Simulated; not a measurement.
PbS (rock salt)

```
CELL_PARAMETERS angstrom
      0.00000     2.95135     2.95135
      2.95135     0.00000     2.95135
      2.95135     2.95135     0.00000
ATOMIC_POSITIONS crystal
  Pb 0.50000 0.50000 0.50000
  S  0.00000 0.00000 0.00000
```

Calculation: PBEsol (plane waves to 420 eV, PAW, scalar-relativistic). DFPT wavenumbers on a 10×10×10 k mesh, in cm⁻¹; i marks imaginary ones, q is in fractions of the reciprocal vectors of the cell shown, and the three acoustic modes at Γ are left out. The non-analytic (LO-TO) term is not included, so polar modes at Γ have their transverse values. The program warned that its band solver left a few bands short of their tolerance. PbS was relaxed with its symmetry unable to fall. Spin-orbit coupling is left out, though Pb is heavy. The relaxation of PbS began in P3_121 and ended in this group.

Does any mode at Γ, L = (0.5, 0.0, 0.0), X = (0.5, 0.5, 0.0) come out imaginary?

No imaginary mode at these points (lowest 41 cm⁻¹ at X = (0.5, 0.5, 0.0)); other wave vectors were not tested.

List the wavenumbers at Γ, L = (0.5, 0.0, 0.0), X = (0.5, 0.5, 0.0), with degeneracies.


```csv
q,wavenumbers (cm⁻¹)
Γ,68 (×3)
"L = (0.5, 0.0, 0.0)","53 (×2), 107, 197 (×2), 233"
"X = (0.5, 0.5, 0.0)","41 (×2), 58, 102 (×2), 105"
```
